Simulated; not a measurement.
Sm:
```
Sm
1.0
    0.00000     2.73154     2.73154
    2.73154     0.00000     2.73154
    2.73154     2.73154     0.00000
Sm
1
Direct
  0.00000   0.00000   0.00000
```
Starting moments (μB, in the order of the atoms Sm): 7.4.

Relaxed with r²SCAN. Special points in fractions of this cell's reciprocal vectors: Γ (0.000, 0.000, 0.000); X (0.500, 0.000, 0.500); U (0.625, 0.250, 0.625); K (0.375, 0.375, 0.750); L (0.500, 0.500, 0.500); W (0.500, 0.250, 0.750).

Problem. List the band energies nearest the Fermi level at these points for plane-wave PAW r²SCAN.

Solution. In eV from the Fermi level; about four levels below and three above (degenerate sets whole), none deeper than 8.9 eV; points with the same levels are listed once.

| k | below | above |
|---|---|---|
| Γ ↑ | -1.14 -1.14 -1.14 -0.50 -0.50 -0.14 | 0.25 1.62 1.62 |
| X ↑ | -1.25 -0.51 -0.38 -0.06 | 0.64 1.71 5.36 |
| U ↑ | -0.90 -0.52 -0.37 -0.03 | 0.61 0.84 3.53 |
| K ↑ | -0.90 -0.52 -0.29 -0.05 | 0.56 0.87 3.53 |
| L ↑ | -1.13 -0.60 -0.36 -0.06 | 0.03 0.72 1.43 |
| W ↑ | -1.17 -0.64 -0.52 -0.19 | 0.12 0.25 0.64 |
| Γ ↓ | -2.41 | 3.30 3.36 3.36 |
| X ↓ | -0.14 | 0.93 4.01 4.10 |
| U ↓ | – | 0.58 1.43 3.03 |
| K ↓ | – | 0.58 1.43 3.05 |
| L ↓ | – | 0.01 2.59 3.17 |
| W ↓ | – | 0.83 2.17 2.19 |

Space group Fm-3m (fcc (Cu type)). A made-up cell: these elements were put on the sites of a structure type; neither database checked (COD, Materials Project) lists it. It is not the phase usual at ambient conditions (space group No. 166). The cell keeps a stress of up to 0.2 GPa. Symmetry was held in the r²SCAN relaxation; its stability against distortions is not shown here. Spin order of the final state: ferromagnetic, the only order run, not a proven ground state. The cell computed holds one magnetic atom, so no antiferromagnetic order was within reach. Caveat: open 4f shells can settle in a state that is not the lowest. Other orbital occupations within this spin state were not tried. The one reached breaks the cubic symmetry of the lattice: U and K, equivalent in a cubic fcc crystal, have different levels here, and threefold 4f levels at Γ are split. No Hubbard U is applied, and without one a semilocal functional puts the partly filled 4f bands at the Fermi level, where those of real samarium metal do not lie. Spin–orbit coupling is left out wherever it is not named.

Potentials: the later of the program's two PAW sets.
